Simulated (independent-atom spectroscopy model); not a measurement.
**X-ray reflectivity of V / C / GaAs**

Calculated: specular X-ray reflectivity by Parratt recursion with Névot-Croce roughness and Henke factors; no beam divergence or background; θ is the grazing angle of incidence, not 2θ. Photon energy 8047.8 eV; layers from the top.

```
layer  density (g/cm³)  thickness (nm)  roughness of its top (nm)
    V             5.96            4.41                       0.23
    C             1.98            26.3                       0.31
 GaAs             5.32       substrate                       0.24
```

(θ (°), log₁₀ R): (0.080, -0.02), (0.110, -0.03), (0.140, -0.04), (0.170, -0.06), (0.200, -0.08), (0.230, -0.31), (0.260, -0.09), (0.290, -0.26), (0.320, -0.46), (0.350, -0.50), (0.380, -0.83), (0.410, -1.42), (0.440, -1.13), (0.470, -1.00), (0.500, -1.16), (0.530, -1.57), (0.560, -1.72), (0.590, -1.51), (0.620, -1.50), (0.650, -1.75), (0.680, -2.18), (0.710, -2.19), (0.740, -2.00), (0.770, -2.06), (0.800, -2.40), (0.830, -2.99), (0.860, -2.82), (0.890, -2.61), (0.920, -2.75), (0.950, -3.36), (0.980, -4.47), (1.010, -3.38), (1.040, -3.28), (1.070, -3.76), (1.100, -5.04), (1.130, -3.54), (1.160, -3.30), (1.190, -3.50), (1.220, -4.16), (1.250, -3.70), (1.280, -3.26), (1.310, -3.19), (1.340, -3.42), (1.370, -3.78), (1.400, -3.53), (1.430, -3.26), (1.460, -3.24), (1.490, -3.48), (1.520, -3.80), (1.550, -3.64)

The reflectivity stays below one half from 0.32° on. Away from its ends the grid shows 10 minima deeper than 0.02 in log₁₀ R, and log₁₀ R is -3.6 at 1.55°.
